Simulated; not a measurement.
Input:

Input:
```yaml
crystal:
  lattice:
    - [1.9944529946, -5.1675489827, 0.0]
    - [1.9944529946, 5.1675489827, 0.0]
    - [0.0, 0.0, 5.7036896891]
  atoms:
    - { symbol: Y, position: [0.305415273, 0.694584727, 0.75] }
    - { symbol: Y, position: [0.694584727, 0.305415273, 0.25] }
    - { symbol: Al, position: [0.0, 0.0, 0.0] }
    - { symbol: Al, position: [0.0, 0.0, 0.5] }
    - { symbol: Si, position: [0.4012743269, 0.5987256731, 0.25] }
    - { symbol: Si, position: [0.5987256731, 0.4012743269, 0.75] }
kpoints:
  mp_grid: { grid: [11, 11, 7] }
  band_path:
    path:
      - [[0.0, 0.0, 0.0], [-0.5, 0.5, 0.0], [-0.2872407497, 0.7127592503, 0.0]]  # Γ-Y-C_0
      - [[0.2872407497, 0.2872407497, 0.0], [0.0, 0.0, 0.0], [0.0, 0.0, 0.5], [0.2872407497, 0.2872407497, 0.5]]  # Σ_0-Γ-Z-A_0
      - [[-0.2872407497, 0.7127592503, 0.5], [-0.5, 0.5, 0.5], [-0.5, 0.5, 0.0]]  # E_0-T-Y
      - [[0.0, 0.0, 0.0], [0.0, 0.5, 0.0], [0.0, 0.5, 0.5], [0.0, 0.0, 0.5], [-0.5, 0.5, 0.5]]  # Γ-S-R-Z-T
    npoints: 10
hamiltonian:
  xc: r2scan
  pseudopotentials: { paw: { folder: ./paw }, kind: paw }
scf:
  n_extra_bands: 12
  convergence: { dr2_threshold: 0.0000000001 }
  occupations: { method: gaussian, width: 0.05 }
checkpoint: { write: metal.run }
output:
  forces: true
  stress: true
  eigenvalues: true
  cutoff_correction: 700 eV
  dos:
    e_range: [-15.0, 12.0]
    de: 0.05
    nscf_kmesh: { grid: [17, 17, 11] }
    projected: { site_lists: { cell: [Al, Si, Y] } }
```

Output (shortened):

```
Pseudopotential: Y, paw, valence charge 11
Pseudopotential: Al, paw, valence charge 3
Pseudopotential: Si, paw, valence charge 4
Functional definition: r2SCAN
Crystal: 6 atoms, lattice volume = 117.569 Å³
Basis set: ecut = 500 eV, 3001 PW (Γ), exchange–correlation on 180×180×180 points (64 copies of the dense FFT grid, shifted against one another)
Bands: 30, of which v1, the nominal top of the filled ones, is band 18 counted from 1 (17 counted from 0)
Symmetry: 8 space group operations
Space group: Cmcm (ITA 63), of the structure as read, at distance tolerance 4.9e-5 Å
k-points: 144 of 847
iter 1 solved again at ethr=2.34e-3 eV; its pass at ethr=3.10e-3 eV (dr2=8.41e-1 eV) is discarded
SCF iter   1: F=—  HF=-10082.262572 eV  |F-HF|=—  |Δ(HF+E_count)|=         —  Δρ=2.41e-2  dr2=8.34e-1  dr2_τ=2.76e-2  ethr=2.34e-3  ⟨swp⟩=1.4  Hψ=26924  notcnv=0
preconditioner: auto → Kerker (q_TF=auto, 2.240 Å⁻¹)
SCF iter   2: F=—  HF=-10082.506387 eV  |F-HF|=—  |Δ(HF+E_count)|=   2.44e-1  Δρ=1.65e-2  dr2=3.73e-1  dr2_τ=1.88e-3  ethr=2.32e-3  ⟨swp⟩=2.0  Hψ=6042  notcnv=0
SCF iter   3: F=—  HF=-10082.507380 eV  |F-HF|=—  |Δ(HF+E_count)|=   9.93e-4  Δρ=2.01e-3  dr2=4.47e-3  dr2_τ=1.56e-3  ethr=1.04e-3  ⟨swp⟩=2.2  Hψ=7252  notcnv=0  defer=1
SCF iter   4: F=—  HF=-10082.508513 eV  |F-HF|=—  |Δ(HF+E_count)|=   1.13e-3  Δρ=6.50e-4  dr2=4.89e-4  dr2_τ=3.44e-5  ethr=1.24e-5  ⟨swp⟩=2.4  Hψ=6764  notcnv=0  defer=10
SCF iter   5: F=—  HF=-10082.508599 eV  |F-HF|=—  |Δ(HF+E_count)|=   8.58e-5  Δρ=1.18e-4  dr2=2.87e-5  dr2_τ=6.83e-7  ethr=1.36e-6  ⟨swp⟩=2.0  Hψ=5415  notcnv=0  defer=10
SCF iter   6: F=—  HF=-10082.508614 eV  |F-HF|=—  |Δ(HF+E_count)|=   1.46e-5  Δρ=3.56e-5  dr2=2.78e-6  dr2_τ=1.95e-7  ethr=7.98e-8  ⟨swp⟩=2.2  Hψ=5566  notcnv=0  defer=10
SCF iter   7: F=—  HF=-10082.508570 eV  |F-HF|=—  |Δ(HF+E_count)|=   4.36e-5  Δρ=9.52e-6  dr2=1.99e-7  dr2_τ=5.43e-9  ethr=7.74e-9  ⟨swp⟩=2.7  Hψ=6229  notcnv=0  defer=10
SCF iter   8: F=—  HF=-10082.508570 eV  |F-HF|=—  |Δ(HF+E_count)|=   5.88e-8  Δρ=2.06e-6  dr2=1.24e-8  dr2_τ=1.21e-9  ethr=5.53e-10  ⟨swp⟩=2.2  Hψ=5538  notcnv=0  defer=10
SCF iter  10: F=-10082.508570 eV  HF=-10082.508570 eV  |F-HF|=3.64e-12  |Δ(HF+E_count)|=  2.04e-10  Δρ=1.03e-7  dr2=1.45e-11  dr2_τ=3.30e-12  ethr=1.00e-12  ⟨swp⟩=4.9  Hψ=18188  notcnv=0
the search or the solves at the SCF's close seem to have found levels that the self-consistency loop had missed (the run counts 1) …
SCF 1 converged in 10 iterations: F = -10082.508570 eV  dr2 = 1.45e-11
NSCF: frozen V_eff on 114 k-points
NSCF: frozen V_eff on 486 k-points
SCF converged after 10 iterations
Free energy (F): -10082.508570 eV
Harris-Foulkes:  -10082.508570 eV  (|F-HF|=3.64e-12)
Internal energy: -10082.506965 eV  (E = F + TS)
E sigma→0 (E₀):  -10082.507767 eV
Entropy (-TS):   -0.001605 eV (-0.268 meV/atom)
Estimated correction to a cutoff of 700 eV: -0.004645 eV
Fermi energy:    10.051915 eV
--- Per-component energies (eV) ---
  E_band       = -175.618647
  E_kinetic    = 762.784505
  E_local      = -1239.462583  (includes V_loc(G=0)·N_el)
  E_nonlocal   = 114.941099
  E_hartree    = 429.828991
  E_xc         = -526.072835
  E_vxc        = -628.312542  (∫ρ·V_xc dr)
  E_paw        = -7649.631652  (= ΣΔE_a)
  E_vpaw       = -76.548957  (= ΣTr[D̂ρ^β])
  E_aug_tail   = 0.000041  (compensation charges beyond the density's cutoff)
  E_vtau       = 31.321803  (kinetic-family band-sum trace: ∫τ·v_τ [+ j·A + Jᵃ·Aᵃ] dr)
  E_ewald      = -1974.313543
  E_core_change = -0.580987  (= ΣΔE_core)
  E_smearing   = -0.001605  (= −TS)
  E_closure    = 0.000000  (closes the sum)
  Σ components = -10082.508570   (vs F -10082.508570, Δ=0.00e0)
  [band-id]    e_kinetic+e_local+e_nonlocal+2·e_hartree+e_vxc+e_vpaw+e_augmentation_tail+e_vtau = -175.618653   (vs E_band -175.618647, Δ=-5.54e-6)
--- Forces (eV/Å), atoms counted from 1 ---
  atom   1  Y      0.00000000    -0.00014641     0.00000000
  atom   2  Y      0.00000000     0.00014641     0.00000000
  atom   3  Al     0.00000000     0.00000000     0.00000000
  atom   4  Al     0.00000000     0.00000000     0.00000000
  atom   5  Si     0.00000000     0.00070240     0.00000000
  atom   6  Si     0.00000000    -0.00070240     0.00000000
  max |Σ_I F_I| component: 0.00e0 eV/Å
--- Stress (GPa, compression-positive) ---
        0.000502       0.000000       0.000000
        0.000000       0.003256       0.000000
        0.000000       0.000000      -0.001549
  P = ⅓ Tr σ = 0.0007 GPa (0.007 kbar)
--- Band table (eV; the first three rows and the last of 144) ---
  k-point 0: bands = ["-33.7731", "-33.7358", "-13.3220", "-13.2107", "-13.2077", "-13.1256", "-13.0112", "-13.0086", "-1.1094", "1.6243", "4.6011", "6.4389", "7.1118", "7.3264", "8.0947", "8.1193", "8.8258", "9.2645", "11.0322", "11.4068", "12.0074", …
  k-point 1: bands = ["-33.7713", "-33.7376", "-13.3174", "-13.2131", "-13.2009", "-13.1199", "-13.0226", "-13.0145", "-1.0129", "1.3964", "4.7815", "6.5377", "7.1661", "7.5178", "7.6955", "8.0990", "9.0206", "9.1605", "10.9312", "11.5223", "12.1287", …
  k-point 2: bands = ["-33.7661", "-33.7428", "-13.3030", "-13.2288", "-13.1743", "-13.1038", "-13.0532", "-13.0308", "-0.7320", "0.8693", "5.2080", "6.7892", "7.0723", "7.3325", "7.9034", "8.1453", "8.5211", "9.4793", "10.8637", "11.5016", "11.8577", …
  k-point 143: bands = ["-33.7583", "-33.7502", "-13.3053", "-13.2759", "-13.1293", "-13.0833", "-13.0818", "-13.0551", "0.2461", "0.7032", "4.1346", "4.6860", "7.9883", "8.1678", "8.2042", "8.5270", "9.4293", "9.8027", "11.2323", "11.3458", "11.3721", …
```

Cost: about 3.0 core-minutes (a rough figure) on shared cores.

The first step of the workflow began from a Materials Project structure, measured or hypothetical; the Crystallography Open Database files this formula in space group No. 63, but the cells were not matched. Its standing as an ambient phase is unchecked. Symmetry was held in the r²SCAN relaxation; its stability against distortions is not shown here. The run is not spin-polarised. Spin–orbit coupling is left out wherever it is not named.

Potentials: the earlier of the program's two PAW sets. The files were generated under PBE; for other functionals the program regenerates the frozen cores, and for LDA and PBEsol the local potential too.

The program is a plane-wave DFT code.
